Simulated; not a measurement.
Consider the following.

Ni:
```xyz
2
Lattice="0.0000 2.5125 2.5125 2.5125 0.0000 2.5125 2.5125 2.5125 0.0000" Properties=species:S:1:pos:R:3 pbc="T T T"
Ni     0.0000     0.0000     0.0000
Ni     1.2563     1.2563     1.2563
```
The run is spin-polarised.

This is the r²SCAN-relaxed structure.

Q: All from DFT-r²SCAN with PAW potentials, unless another level is named. Estimate the magnetic order.

A: ferromagnetic.

Space group Fd-3m (diamond). The start of the workflow was typed in or built on a structure type; neither database checked (COD, Materials Project) lists it. It is not the phase usual at ambient conditions (space group No. 225). The r²SCAN relaxation kept the symmetry of its start; its stability against distortions is not shown here. Spin order of the final state: ferromagnetic, chosen from 4 collinear starts compared on coarse meshes (ties went to the first, and starts can fall back to one state), not a proven ground state. Other orbital occupations within this spin state were not tried. For itinerant 3d metals, meta-GGAs of the SCAN family and hybrids are commonly reported to give too large moments.

Potentials: the later of the program's two PAW sets.
